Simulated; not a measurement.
K$_{2}$Sn$_{2}$O$_{3}$:
```
CELL_PARAMETERS angstrom
     -4.15577     4.15577     4.15577
      4.15577    -4.15577     4.15577
      4.15577     4.15577    -4.15577
ATOMIC_POSITIONS crystal
  K  0.02060 0.50000 0.00000
  K  0.00000 0.02060 0.50000
  K  0.47940 0.47940 0.47940
  K  0.50000 0.00000 0.02060
  Sn 0.00577 0.00577 0.00577
  Sn 0.50000 0.00000 0.49423
  Sn 0.49423 0.50000 0.00000
  Sn 0.00000 0.49423 0.50000
  O  0.97713 0.25000 0.22713
  O  0.52287 0.75000 0.27287
  O  0.22713 0.97713 0.25000
  O  0.27287 0.52287 0.75000
  O  0.25000 0.22713 0.97713
  O  0.75000 0.27287 0.52287
```

Relaxed with PBEsol. Special points in fractions of this cell's reciprocal vectors: Γ (0.000, 0.000, 0.000); H (0.500, -0.500, 0.500); N (0.000, 0.000, 0.500); P (0.250, 0.250, 0.250).

Question: List the band energies nearest the valence-band maximum at these points for PBEsol (plane waves, PAW).

Answer: In eV from the valence-band maximum; about four levels below and three above (degenerate sets whole), none deeper than 8.9 eV; points with the same levels are listed once.

| k | below | above |
|---|---|---|
| Γ | -2.58 -2.58 -2.58 -1.22 -1.22 -1.22 | 1.35 1.35 2.14 2.14 2.14 |
| H | -2.24 -2.24 -2.24 0.00 | 1.12 1.12 1.12 |
| N | -2.45 -2.07 -1.70 -1.51 | 1.34 1.86 2.75 |
| P | -2.38 -2.38 -1.95 -1.95 | 2.50 2.50 2.76 2.76 |

Space group I2_13. The workflow started from a Materials Project entry (that database holds measured and hypothetical structures alike); the Crystallography Open Database copy checked does not list it. COD files the formula under space group No. 166. Whether it is the stable phase at ambient conditions was not checked. The cell was relaxed with PBEsol under the symmetry of its start; its stability against distortions is not shown here. Scalar-relativistic: spin–orbit coupling is off unless named, which matters more the heavier the elements.

Potentials: the earlier of the program's two PAW sets. The files were generated under PBE; for other functionals the program regenerates the frozen cores, and for LDA and PBEsol the local potential too.
